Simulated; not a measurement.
## Calculated with an electronic-structure code: Ti2CdSb3, settings compared

The command:

```bash
dft run input.yaml --threads 1 --pin off --max-ram 2560MiB --backend cpu --events-out ev --progress --plain --runs-dir out
```

The input file (plane waves):

```yaml
crystal:
  lattice:
    - [4.06303, 0.0, 0.0]
    - [0.0, 4.06303, 0.0]
    - [0.0, 0.0, 8.951237]
  atoms:
    - { symbol: Sb, position: [0.0, 0.5, 0.3835] }
    - { symbol: Sb, position: [0.5, 0.0, 0.6165] }
    - { symbol: Ti, position: [0.0, 0.5, 0.7315] }
    - { symbol: Ti, position: [0.5, 0.0, 0.2685] }
    - { symbol: Sb, position: [0.5, 0.5, 0.0] }
    - { symbol: Cd, position: [0.0, 0.0, 0.0] }
  symmetry: { tolerance: 0.0003 }
kpoints:
  mp_grid: { grid: [5, 5, 2], shift: [0, 0, 0] }
magnetization:
  spin_polarized: false
scf:
  occupations: { method: fermi_dirac }
hamiltonian:
  pseudopotentials: { kind: paw }
  xc: pbe
basis:
  ecutwfc: 420
output:
  forces: true
  stress: true
  eigenvalues: true
relax:
  max_steps: 40
  cell: {}
```

Origin of the cell: a known structure type with other elements, at an estimated volume, so it need not be a known compound.

The smearing width isn't typed, so it takes its default of 0.1 eV.

Output of this run (shortened):

```
Pseudopotentials: kind: paw
Pseudopotential: Sb, paw, valence charge 15, recommended cutoff 420 eV (normal), Sb.paw
Pseudopotential: Ti, paw, valence charge 12, recommended cutoff 420 eV (normal), Ti.paw
Pseudopotential: Cd, paw, valence charge 20, recommended cutoff 420 eV (normal), Cd.paw
Functional definition: PBE
  exchange = pbe_x(kappa = kappa, mu = beta*pi^2/3)
  correlation = pbe_c(beta = beta)
Crystal: 6 atoms, lattice volume = 147.769 Å³
Basis set: ecut = 420 eV, 2909 PW (Γ), exchange–correlation on 60×60×120 points (8 copies of the dense FFT grid, shifted against one another)
Bands: 54, of which v1, the nominal top of the filled ones, is band 45 counted from 1 (44 counted from 0)
Symmetry: 8 space group operations
Space group: P-4m2 (ITA 115), of the structure as read, at distance tolerance 1.6e-3 Å
[… 7 lines left out …]
Initial density: superposition of atomic densities (neutral atoms: chi_scale 0, normalization atom), corrected by the library's trained network
Functional: x = pbe(κ = 0.804, μ = 0.219515), c = pbe(β = 0.066725)
SCF iter   1: F=—  HF=-32708.231606 eV  Δρ=4.65e-3  dr2=4.85e-2
SCF iter   2: F=—  HF=-32708.229113 eV  Δρ=2.35e-3  dr2=1.43e-2
SCF iter   3: F=—  HF=-32708.228513 eV  Δρ=4.40e-4  dr2=7.08e-4
SCF iter   4: F=—  HF=-32708.228492 eV  Δρ=1.55e-4  dr2=1.10e-4
SCF iter   5: F=—  HF=-32708.228484 eV  Δρ=5.17e-5  dr2=1.03e-5
SCF iter   6: F=—  HF=-32708.228503 eV  Δρ=1.88e-5  dr2=1.26e-6
SCF iter   7: F=—  HF=-32708.228504 eV  Δρ=7.29e-6  dr2=1.47e-7
SCF iter   8: F=-32708.228503 eV  HF=-32708.228503 eV  Δρ=3.37e-6  dr2=3.27e-8
relax step   1: F+E_penalty+E_count = -32708.228503 eV  Δ(F+E_penalty+E_count) = +0.000e0 eV  max|allowed force component| = 2.826e-1 eV/Å  Δτ_max = 0.0000 Å  P = -7.169 GPa  Ω = 147.769 Å³ […]
relax step   2: F+E_penalty+E_count = -32708.687194 eV  Δ(F+E_penalty+E_count) = -4.587e-1 eV  max|allowed force component| = 3.616e-2 eV/Å  Δτ_max = 0.0461 Å  P = -1.109 GPa  Ω = 133.699 Å³ […]
relax step   3: F+E_penalty+E_count = -32708.714551 eV  Δ(F+E_penalty+E_count) = -2.736e-2 eV  max|allowed force component| = 9.850e-2 eV/Å  Δτ_max = 0.0459 Å  P = +0.370 GPa  Ω = 131.065 Å³ […]
relax step   4: F+E_penalty+E_count = -32708.717680 eV  Δ(F+E_penalty+E_count) = -3.129e-3 eV  max|allowed force component| = 8.317e-3 eV/Å  Δτ_max = 0.0211 Å  P = +0.026 GPa  Ω = 131.602 Å³ […]
relax step   5: F+E_penalty+E_count = -32708.717708 eV  Δ(F+E_penalty+E_count) = -2.807e-5 eV  max|allowed force component| = 1.376e-3 eV/Å  Δτ_max = 0.0008 Å  P = -0.000 GPa  Ω = 131.641 Å³ […]
relax step   6: F+E_penalty+E_count = -32708.713871 eV  Δ(F+E_penalty+E_count) = +3.837e-3 eV  max|allowed force component| = 1.274e-3 eV/Å  Δτ_max = 0.0000 Å  P = +0.004 GPa  Ω = 131.641 Å³  stress off target by 1.52e-2 GPa […]
SCF 6 converged in 6 iterations: F = -32708.713871 eV  dr2 = 4.81e-11
basis re-selected at this cell: Δ(F+E_penalty+E_count) = +3.837e-3 eV, ΔP = +0.004 GPa vs the last step (what re-selecting the basis moved, of the pressure what is left beyond the Pulay corre […]
SCF converged after 6 iterations
Free energy (F): -32708.713871 eV
Harris-Foulkes:  -32708.713871 eV  (|F-HF|=5.46e-11)
Internal energy: -32708.567479 eV  (E = F + TS)
E sigma→0 (E₀):  -32708.640675 eV
Entropy (-TS):   -0.146392 eV (-24.399 meV/atom)
Fermi energy:    12.970119 eV
--- Per-component energies (eV) ---
  E_band       = -1112.461408
  E_kinetic    = 1672.296574
  E_local      = -9405.968355  (includes V_loc(G=0)·N_el)
  E_nonlocal   = 1140.213909
  E_hartree    = 4304.327201
  E_xc         = -788.986859
  E_vxc        = -757.389691  (∫ρ·V_xc dr)
  E_paw        = -19907.434184  (= ΣΔE_a)
  E_vpaw       = -2370.268864  (= ΣTr[D̂ρ^β])
  E_aug_tail   = 0.000247  (compensation charges beyond the density's cutoff)
  E_ewald      = -9723.016011
  E_smearing   = -0.146392  (= −TS)
  Σ components = -32708.713871   (vs F -32708.713871, Δ=0.00e0)
--- Forces (eV/Å), atoms counted from 1 ---
  atom   1  Sb    -0.000000     0.000000     0.001274
  atom   2  Sb    -0.000000     0.000000    -0.001274
  atom   3  Ti    -0.000000     0.000000     0.000204
  atom   4  Ti    -0.000000     0.000000    -0.000204
  atom   5  Sb    -0.000000     0.000000     0.000000
  atom   6  Cd     0.000000    -0.000000    -0.000000
  max |Σ_I F_I| component: 2.14e-17 eV/Å
--- Stress (GPa, compression-positive) ---
        0.013120       0.000000      -0.000000
        0.000000       0.013120       0.000000
       -0.000000       0.000000      -0.015204
  P = ⅓ Tr σ = 0.0037 GPa (0.037 kbar)
--- Relaxed structure (5 steps of the walk, 5 accepted, 1 SCFs on fresh bases) ---
  F+E_penalty+E_count = -32708.713871 eV   max|allowed force component| = 1.274e-3 eV/Å   (the final SCF, on the basis selected at the relaxed cell)
  cell:  # Å, volume = 131.6414 Å³
    - [3.980554, 0.0, 0.0]
    - [0.0, 3.980554, 0.0]
    - [0.0, 0.0, 8.308173]
  atoms:
    - { symbol: Sb, position: [0.0, 0.5, 0.375671] }
    - { symbol: Sb, position: [0.5, 0.0, 0.624329] }
    - { symbol: Ti, position: [0.0, 0.5, 0.728355] }
    - { symbol: Ti, position: [0.5, 0.0, 0.271645] }
    - { symbol: Sb, position: [0.5, 0.5, 0.0] }
    - { symbol: Cd, position: [0.0, 0.0, 0.0] }
```

The same input was run again with these changes:

1. `basis.ecutwfc` 420 → "40.4 Ry"
2. `accuracy` default → medium; `scf.lower_state_search` default → light
3. `basis.ecutwfc` 420 → "400 eV"; `scf.mixing.algorithm` default → anderson; `scf.mixing.beta` default → 0.2
4. `scf.occupations` { method: fermi_dirac } → { method: methfessel_paxton, width: 2.0 }; `scf.max_iter` default → 50

| run | end | SCF iterations | volume (Å³/atom) | max force component (eV/Å) | moment (μB) | ΔE(σ→0) (meV/atom) |
| --- | --- | --- | --- | --- | --- | --- |
| base | converged | 39 | 21.94 | 0.001 | – | 0 |
| 1 | converged | 41 | 21.94 | 0.001 | – | -1.41 |
| 2 | converged | 39 | 21.94 | 0.001 | – | 0.00 |
| 3 | converged | 53 | 21.94 | 0.001 | – | 0.35 |
| 4 | converged | 37 | 22.05 | 0.006 | – | 41.45 |

Energies are compared only where functional, datasets, charge and starting cell are the same.

Not properties of the system: run 4 (a smearing of electronvolts).

Caveats of the base run: no moments, though an odd count or open d shells may carry them; no spin-orbit coupling, though heavy elements are present; the k mesh is coarse if the cell is a metal; the relaxation held the start's symmetry, so the end may be a saddle point.

Run 3: the cutoff lies below the datasets' advice.
Run 4: wide smearing.

Time of the base run: 68 s on 1 thread of Intel(R) Xeon(R) Platinum 8375C CPU @ 2.90GHz (Ice Lake), on a shared host, peak memory 0.46 GiB, from the program's own first density.
